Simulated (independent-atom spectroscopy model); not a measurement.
Calculated: specular X-ray reflectivity by Parratt recursion with Névot-Croce roughness and Henke factors; no beam divergence or background; θ is the grazing angle of incidence, not 2θ. Photon energy 8047.8 eV (λ = 1.5406 Å).

Problem. A film of Sc lies on Si (density 2.33 g/cm³, roughness 0.36 nm). What thickness, density and surface roughness give this curve?

(θ (°), log₁₀ R): (0.090, -0.03), (0.130, -0.04), (0.170, -0.07), (0.210, -0.12), (0.250, -0.45), (0.290, -1.20), (0.330, -1.45), (0.370, -1.64), (0.410, -2.07), (0.450, -2.25), (0.490, -2.26), (0.530, -2.48), (0.570, -2.81), (0.610, -2.85), (0.650, -2.83), (0.690, -3.03), (0.730, -3.32), (0.770, -3.34), (0.810, -3.29), (0.850, -3.45), (0.890, -3.73), (0.930, -3.77), (0.970, -3.68), (1.010, -3.79), (1.050, -4.08), (1.090, -4.16), (1.130, -4.05), (1.170, -4.11), (1.210, -4.37), (1.250, -4.53), (1.290, -4.40), (1.330, -4.40), (1.370, -4.62), (1.410, -4.87), (1.450, -4.75), (1.490, -4.69), (1.530, -4.86), (1.570, -5.16), (1.610, -5.11), (1.650, -4.98), (1.690, -5.09), (1.730, -5.41), (1.770, -5.47), (1.810, -5.29), (1.850, -5.33), (1.890, -5.62), (1.930, -5.83), (1.970, -5.62), (2.010, -5.58), (2.050, -5.82)

Solution. The curve was made with thickness 25.6 nm, density 2.9 g/cm³ and roughness 0.5 nm. In a fit the fringe spacing fixes the thickness, the fringe contrast, and the critical angle where the film's is the higher one, the density, and the decay at high angle the roughness. Three successive clear minima on this grid, from 1.57° to 1.93°, give λ/(2Δsin θ) ≈ 25 nm without a refraction correction.
